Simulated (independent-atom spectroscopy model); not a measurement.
X-ray reflectivity of MoSe₂ / Fe / GaAs / ZnO / Al₂O₃

Calculated: specular X-ray reflectivity by Parratt recursion with Névot-Croce roughness and Henke factors; no beam divergence or background; θ is the grazing angle of incidence, not 2θ. Photon energy 8047.8 eV; layers from the top.

```
layer  density (g/cm³)  thickness (nm)  roughness of its top (nm)
MoSe₂             6.46            47.3                       0.19
   Fe             7.18            1.85                       0.56
 GaAs             5.21            13.1                        0.2
  ZnO                5              31                       0.86
Al₂O₃             3.95       substrate                       0.44
```

(θ (°), log₁₀ R): (0.060, -0.01), (0.070, -0.01), (0.080, -0.01), (0.090, -0.01), (0.100, -0.01), (0.110, -0.01), (0.120, -0.02), (0.130, -0.02), (0.140, -0.02), (0.150, -0.02), (0.160, -0.02), (0.170, -0.02), (0.180, -0.03), (0.190, -0.03), (0.200, -0.03), (0.210, -0.03), (0.220, -0.03), (0.230, -0.04), (0.240, -0.04), (0.250, -0.04), (0.260, -0.05), (0.270, -0.05), (0.280, -0.06), (0.290, -0.07), (0.300, -0.08), (0.310, -0.09), (0.320, -0.11), (0.330, -0.15), (0.340, -0.25), (0.350, -0.47), (0.360, -0.55), (0.370, -0.65), (0.380, -0.96), (0.390, -0.97), (0.400, -0.94), (0.410, -0.96), (0.420, -1.13), (0.430, -1.46), (0.440, -1.41), (0.450, -1.25), (0.460, -1.26), (0.470, -1.36), (0.480, -1.52), (0.490, -1.80), (0.500, -1.88), (0.510, -1.62), (0.520, -1.50), (0.530, -1.56), (0.540, -1.73), (0.550, -1.92)

The reflectivity stays below one half from 0.35° on. Away from its ends the grid shows 3 minima deeper than 0.02 in log₁₀ R, and log₁₀ R is -1.9 at 0.55°.
